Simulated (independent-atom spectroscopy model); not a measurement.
Simulated: specular X-ray reflectivity by Parratt recursion with Névot-Croce roughness and Henke factors; no beam divergence or background; θ is the grazing angle of incidence, not 2θ. Photon energy 8047.8 eV (λ = 1.5406 Å).

Task: A film of Sn lies on SiO₂ (density 2.2 g/cm³, roughness 0.6 nm). What thickness, density and surface roughness give this curve?

(θ (°), log₁₀ R): (0.090, -0.03), (0.130, -0.04), (0.170, -0.06), (0.210, -0.08), (0.250, -0.11), (0.290, -0.16), (0.330, -0.30), (0.370, -0.89), (0.410, -1.00), (0.450, -1.34), (0.490, -1.94), (0.530, -1.60), (0.570, -1.83), (0.610, -2.59), (0.650, -2.24), (0.690, -2.14), (0.730, -2.57), (0.770, -3.15), (0.810, -2.63), (0.850, -2.61), (0.890, -3.11), (0.930, -3.55), (0.970, -3.02), (1.010, -3.01), (1.050, -3.52), (1.090, -3.96), (1.130, -3.40), (1.170, -3.37), (1.210, -3.84), (1.250, -4.39), (1.290, -3.79), (1.330, -3.71), (1.370, -4.11), (1.410, -4.80), (1.450, -4.19), (1.490, -4.04), (1.530, -4.37), (1.570, -5.14), (1.610, -4.60), (1.650, -4.38)

Result: The curve was made with thickness 25.9 nm, density 6.46 g/cm³ and roughness 0.58 nm. In a fit the fringe spacing fixes the thickness, the fringe contrast, and the critical angle where the film's is the higher one, the density, and the decay at high angle the roughness. Three successive clear minima on this grid, from 1.25° to 1.57°, give λ/(2Δsin θ) ≈ 28 nm without a refraction correction.
